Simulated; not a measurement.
**A decomposition energy, worked out: K4CuPb**

The calculation used DFT PBE, scalar-relativistic, plane waves, PAW. Settings: cutoff 420 eV, Γ-centred meshes spaced at most about 0.3 Å⁻¹, and about 0.25 Å⁻¹ or finer for metals (2π included), Gaussian smearing. No spin polarisation.

Formation energies are uncorrected and refer to the elements' standard structures at the same level.

Temperature and zero-point effects are left out. These runs have no spin–orbit coupling, which can matter for Pb.

A trial structure of K4CuPb (reached from: YCo4Si type (P-6m2); relaxed: space group P-6m2 (No. 187), a = 7.352 Å, c = 6.308 Å) has a formation energy of 0.483 eV/atom. At its composition the lowest mixture among the elements and 4 reference phases computed alike (known compounds that weren't computed, and may change it: K4Pb9) consists of these:

| phase | source | ΔE_f (eV/atom) |
| --- | --- | --- |
| K (solid) | element | -0.001 |
| Cu (solid) | element | 0.000 |
| KPb (I4_1/acd) | Materials Project | -0.244 |

The lowest database cell of K (-0.001) lies slightly below the reference, hence the non-zero entry.

**Question.** Write the balanced decomposition and find its energy per atom, per formula unit and per mole of formula units.

**Answer.** Balancing K, Cu and Pb gives K4CuPb → 3 K + Cu + KPb. The left side holds 6 atoms, and the products take 3/6 (K), 1/6 (Cu) and 2/6 (KPb) of them. The mixture therefore lies at 3/6 × (-0.001) + 1/6 × (0.000) + 2/6 × (-0.244) = -0.082 eV/atom. The reaction energy is -0.082 − (0.483) = -0.565 eV/atom. Times 6 atoms that is -3.390 eV per K4CuPb, and times 96.485 it is -327 kJ per mole of K4CuPb. Decomposition is downhill, so the trial structure is unstable against this mixture.
